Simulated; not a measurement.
Input, command and steps of a relaxation.

```yaml
crystal:
  lattice:
    - [3.6468851089, 0.0, 0.0]
    - [-1.8234425545, 3.1582951491, 0.0]
    - [0.0, 0.0, 3.8489087913]
  atoms:
    - { symbol: Be, position: [0.0, 0.0, 0.0] }
    - { symbol: Cr, position: [0.0, 0.0, 0.5], spin: 1.51 }
    - { symbol: Cr, position: [0.3333333333, 0.6666666667, 0.0], spin: -0.16 }
    - { symbol: Cr, position: [0.6666666667, 0.3333333333, 0.0], spin: -0.16 }
basis:
  ecutwfc: 420
kpoints:
  mp_grid: { grid: [6, 6, 4] }
hamiltonian:
  xc: pbe
scf:
  occupations: { method: gaussian, width: 0.1 }
  lower_state_search: "off"
output:
  forces: true
  stress: true
  eigenvalues: true
  populations: true
magnetization:
  spin_polarized: true
relax:
  adjacent_minimum: "off"
  f_tol: 0.04
  max_steps: 70
  cell: { stress_tol: 0.4 }
```

```bash
dft run input.yaml --threads 1 --pin off --max-ram 2560MiB --backend cpu --events-out ev --progress --plain --runs-dir out
```

These are results of DFT PBE, scalar-relativistic, plane waves, PAW, not measurements.

Of 9 frames 8 are shown, positions in Å and forces in eV/Å; the SCF threshold varies from step to step. Steps run on the plane waves of an earlier cell, with a Pulay correction in the pressure. The basis is chosen afresh for the last frame, the zero of the energies, and at times for earlier ones too; energy and pressure step there, also at an unchanged geometry. Here that happened at step 6 (-10 meV/atom, 1.4 GPa); the frames before carry an error of that size.

```xyz
4
Lattice="3.6469 0.0000 0.0000 -1.8234 3.1583 0.0000 0.0000 0.0000 3.8489" Properties=species:S:1:pos:R:3:forces:R:3 pbc="T T T" step=1 free_energy_over_end_meV_per_atom=280.08 pressure_GPa=36.95
Be    0.0000    0.0000    0.0000    0.0000    0.0000    0.0000
Cr    0.0000    0.0000    1.9245    0.0000    0.0000    0.0000
Cr    0.0000    2.1055    0.0000    0.0000    0.0000    0.0000
Cr    1.8234    1.0528    0.0000    0.0000    0.0000    0.0000
4
Lattice="3.7621 0.0000 0.0000 -1.8810 3.2581 0.0000 0.0000 0.0000 3.9825" Properties=species:S:1:pos:R:3:forces:R:3 pbc="T T T" step=2 free_energy_over_end_meV_per_atom=100.59 pressure_GPa=16.91
Be    0.0000    0.0000    0.0000    0.0000    0.0000    0.0000
Cr    0.0000    0.0000    1.9912    0.0000    0.0000    0.0000
Cr    0.0000    2.1720    0.0000    0.0000    0.0000    0.0000
Cr    1.8810    1.0860    0.0000    0.0000    0.0000    0.0000
4
Lattice="3.8558 0.0000 0.0000 -1.9279 3.3393 0.0000 0.0000 0.0000 4.1683" Properties=species:S:1:pos:R:3:forces:R:3 pbc="T T T" step=3 free_energy_over_end_meV_per_atom=18.52 pressure_GPa=4.56
Be    0.0000    0.0000    0.0000    0.0000    0.0000    0.0000
Cr    0.0000    0.0000    2.0841    0.0000    0.0000    0.0000
Cr    0.0000    2.2262    0.0000    0.0000    0.0000    0.0000
Cr    1.9279    1.1131    0.0000    0.0000    0.0000    0.0000
4
Lattice="3.8897 0.0000 0.0000 -1.9449 3.3686 0.0000 0.0000 0.0000 4.3360" Properties=species:S:1:pos:R:3:forces:R:3 pbc="T T T" step=4 free_energy_over_end_meV_per_atom=13.84 pressure_GPa=-2.05
Be    0.0000    0.0000    0.0000    0.0000    0.0000    0.0000
Cr    0.0000    0.0000    2.1680    0.0000    0.0000    0.0000
Cr    0.0000    2.2457    0.0000    0.0000    0.0000    0.0000
Cr    1.9449    1.1229    0.0000    0.0000    0.0000    0.0000
4
Lattice="3.8822 0.0000 0.0000 -1.9411 3.3621 0.0000 0.0000 0.0000 4.2689" Properties=species:S:1:pos:R:3:forces:R:3 pbc="T T T" step=5 free_energy_over_end_meV_per_atom=10.68 pressure_GPa=0.00
Be    0.0000    0.0000    0.0000    0.0000    0.0000    0.0000
Cr    0.0000    0.0000    2.1345    0.0000    0.0000    0.0000
Cr    0.0000    2.2414    0.0000    0.0000    0.0000    0.0000
Cr    1.9411    1.1207    0.0000    0.0000    0.0000    0.0000
4
Lattice="3.8822 0.0000 0.0000 -1.9411 3.3621 0.0000 0.0000 0.0000 4.2689" Properties=species:S:1:pos:R:3:forces:R:3 pbc="T T T" step=6 free_energy_over_end_meV_per_atom=1.03 pressure_GPa=1.42
Be    0.0000    0.0000    0.0000    0.0000    0.0000    0.0000
Cr    0.0000    0.0000    2.1345    0.0000    0.0000    0.0000
Cr    0.0000    2.2414    0.0000    0.0000    0.0000    0.0000
Cr    1.9411    1.1207    0.0000    0.0000    0.0000    0.0000
4
Lattice="3.8976 0.0000 0.0000 -1.9488 3.3754 0.0000 0.0000 0.0000 4.2952" Properties=species:S:1:pos:R:3:forces:R:3 pbc="T T T" step=7 free_energy_over_end_meV_per_atom=0.18 pressure_GPa=-0.06
Be    0.0000    0.0000    0.0000    0.0000    0.0000    0.0000
Cr    0.0000    0.0000    2.1476    0.0000    0.0000    0.0000
Cr    0.0000    2.2503    0.0000    0.0000    0.0000    0.0000
Cr    1.9488    1.1251    0.0000    0.0000    0.0000    0.0000
4
Lattice="3.8929 0.0000 0.0000 -1.9464 3.3713 0.0000 0.0000 0.0000 4.3065" Properties=species:S:1:pos:R:3:forces:R:3 pbc="T T T" step=9 free_energy_over_end_meV_per_atom=0.00 pressure_GPa=0.06
Be    0.0000    0.0000    0.0000    0.0000    0.0000    0.0000
Cr    0.0000    0.0000    2.1533    0.0000    0.0000    0.0000
Cr    0.0000    2.2475    0.0000    0.0000    0.0000    0.0000
Cr    1.9464    1.1238    0.0000    0.0000    0.0000    0.0000
```

The start puts this composition into another compound's structure type, which needn't suit it. At the end the space group is P6/mmm (tolerance 0.05 Å).

The run took 52 s on 1 thread of Intel(R) Xeon(R) Platinum 8259CL CPU @ 2.50GHz (Skylake/Cascade Lake), with other jobs on the host, peak memory 0.42 GiB.

The k mesh is coarse. 